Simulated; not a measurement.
# LiGa: stiffness from a series of strains

```yaml
crystal:
  lattice:
    - [0.00000, 3.08450, 3.08450]
    - [3.08450, 0.00000, 3.08450]
    - [3.08450, 3.08450, 0.00000]
  atoms:
    - { symbol: Li, position: [0.00000, 0.00000, 0.00000] }
    - { symbol: Li, position: [0.25000, 0.25000, 0.25000] }
    - { symbol: Ga, position: [0.50000, 0.50000, 0.50000] }
    - { symbol: Ga, position: [0.75000, 0.75000, 0.75000] }
```

Atom numbers follow the list: Li1, Li2, Ga3, Ga4.

The cell is COD entry 1540165, as deposited and not checked against the literature; nothing was relaxed.

Method: DFT, PBEsol, all-electron LAPW, scalar-relativistic.

The runs use a Γ-centred 12×12×12 k mesh, Fermi–Dirac smearing of 0.05 eV, basis error target 0.5 meV/atom, no spin polarisation.

The strain is applied along the Cartesian axes of the cell as listed (the other components stay zero). Fractional coordinates are held (clamped ions).

σ is the change of stress from the unstrained cell, whose pressure is -0.29 GPa (positive in compression); in σ tension is positive, so slopes are stress–strain coefficients at that pressure. In a metal the k mesh adds noise.

Only quantities that a quadratic follows smoothly over the whole series are listed; rougher ones are left out.

```csv
εzz,σzz (GPa),σxx (GPa)
-0.0200,-1.31,-0.81
0.0000,0.00,0.00
0.0100,0.61,0.36
0.0200,1.24,0.67
```

Problem. Fit the series and read off the stiffness at zero strain.

Solution. Least-squares fits y = p0 + p1 x + p2 x² to the rows give σzz (GPa): p1 = 63.6, p2 = -70; σxx (GPa): p1 = 37.1, p2 = -180. So C11 = 64 GPa and C12 = 37 GPa, which gives B = (C11 + 2 C12)/3 = 46 GPa.

Problem. One run, at εzz = -0.0100, is withheld. Predict its row.

Solution. The fits give -0.65, -0.39; the run gave -0.62, -0.40.

Time and hardware: 5 timed runs behind this (inputs of 4 atoms) took 59 s to 1.7 min of wall time each (median 87 s), on one thread of Intel Xeon Platinum 8259CL (Skylake/Cascade Lake). Launch command: `dft run input.yaml --threads 1 --pin off --max-ram 4096MiB --backend cpu --events-out ev --progress --plain --runs-dir out`. The hosts were shared, so the times are rough. The program was a development build.
